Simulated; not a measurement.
A generated cell, in the space group of a known form (sites not compared), of BeTe: F-43m (No. 216), cF8, zinc blende type; a = b = c = 5.6043 Å, α = β = γ = 90.00°; Te 4c (0.250, 0.250, 0.250); Be 4a (0.000, 0.000, 0.000). Calculation: PBEsol (plane waves to 420 eV, PAW, scalar-relativistic). Element references, the lowest calculated here: Be (P6₃/mmc), Te (P3₁21).

Problem. Predict the formation energy of this F-43m form of BeTe from the elements from PBEsol.

Solution. -0.35 eV/atom.

A lower structure of this composition may exist.

Static energies, no anion corrections, no zero-point energy. Values are rounded to 0.01 eV/atom. Not shown to be the ambient phase of their composition (a lower form may be missing, and a cell relaxed within its start's symmetry can be a saddle point): BeTe (F-43m). Spin-orbit coupling is missing from these energies, which matters for elements this heavy. The compounds carry no spin polarisation.
